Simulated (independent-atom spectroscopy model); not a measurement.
Simulated: specular X-ray reflectivity by Parratt recursion with Névot-Croce roughness and Henke factors; no beam divergence or background; θ is the grazing angle of incidence, not 2θ. Photon energy 8047.8 eV (λ = 1.5406 Å).

Q: A film of Ti lies on Al₂O₃ (density 3.95 g/cm³, roughness 0.44 nm). What thickness, density and surface roughness give this curve?

(θ (°), log₁₀ R): (0.090, -0.03), (0.130, -0.04), (0.170, -0.06), (0.210, -0.09), (0.250, -0.15), (0.290, -0.68), (0.330, -1.06), (0.370, -1.50), (0.410, -1.60), (0.450, -1.90), (0.490, -2.18), (0.530, -2.21), (0.570, -2.36), (0.610, -2.64), (0.650, -2.75), (0.690, -2.75), (0.730, -2.91), (0.770, -3.15), (0.810, -3.20), (0.850, -3.19), (0.890, -3.35), (0.930, -3.57), (0.970, -3.59), (1.010, -3.58), (1.050, -3.73), (1.090, -3.95), (1.130, -3.95), (1.170, -3.92), (1.210, -4.06), (1.250, -4.28), (1.290, -4.30), (1.330, -4.25), (1.370, -4.37), (1.410, -4.60), (1.450, -4.63), (1.490, -4.56), (1.530, -4.67), (1.570, -4.90), (1.610, -4.95), (1.650, -4.87), (1.690, -4.96), (1.730, -5.20), (1.770, -5.27), (1.810, -5.18), (1.850, -5.24), (1.890, -5.48), (1.930, -5.59), (1.970, -5.49), (2.010, -5.52), (2.050, -5.76), (2.090, -5.92), (2.130, -5.80), (2.170, -5.81), (2.210, -6.03), (2.250, -6.24), (2.290, -6.13), (2.330, -6.10), (2.370, -6.30), (2.410, -6.56), (2.450, -6.46)

A: The curve was made with thickness 26.5 nm, density 3.89 g/cm³ and roughness 0.53 nm. In a fit the fringe spacing fixes the thickness, the fringe contrast the density (the film is lighter than the substrate, whose critical angle can dominate), and the decay at high angle the roughness. Three successive clear minima on this grid, from 2.09° to 2.41°, give λ/(2Δsin θ) ≈ 28 nm without a refraction correction.
